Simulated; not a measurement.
Property card for two-dimensional Au₂Ir

Au2Ir:
```
Au2Ir
1.0
    4.62070     0.00000     0.00000
   -2.31035     4.00165     0.00000
    0.00000     0.00000    26.00000
Au Ir
2 1
Cartesian
  0.00000   2.66776  13.00000
  2.31035   1.33388  13.00000
  0.00000   0.00000  13.00000
```
Free-standing layer in the xy plane with vacuum along z and no interaction between images.

Method: PBE in a plane-wave PAW code. Lattice and atoms are relaxed at this level; other levels are named.

### Structure

In-plane lattice: a = 4.621 Å
Distance between the outermost nuclei: 0.00 Å

### Electronic structure

* **Electronic character**: metallic
* **Work function**: 5.92 eV
* **Gap with spin–orbit coupling**: none

Space group P6/mmm. The layer was typed in or built on a layer type; whether it exists free-standing was not checked. It is flat by the symmetry kept. The PBE relaxation kept the symmetry of its start; its stability against distortions is not shown here. No spin polarisation was allowed. Scalar-relativistic: spin–orbit coupling is off unless named, which matters more the heavier the elements.

Potentials: the later of the program's two PAW sets.
